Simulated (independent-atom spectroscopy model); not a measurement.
Model calculation of the refractive index n = 1 − δ + i β from Henke atomic scattering factors, independent atoms; the tables cover 30 eV to 30 keV.

The intended calculation: CuBIr, density 12.562 g/cm³, photon energy 4510.8 eV.

Question: The run returned δ = 1.023e-01 and β = 1.764e-02. What was wrong with the input?

Answer: The density was typed in kg/m³, 1000 times too large, and δ and β scale with it. The sound input gives δ = 1.023e-04 and β = 1.764e-05. The typed input was:

```yaml
formula: CuBIr
density: 12562   # g/cm3
photon_energy: 4510.8   # eV
```
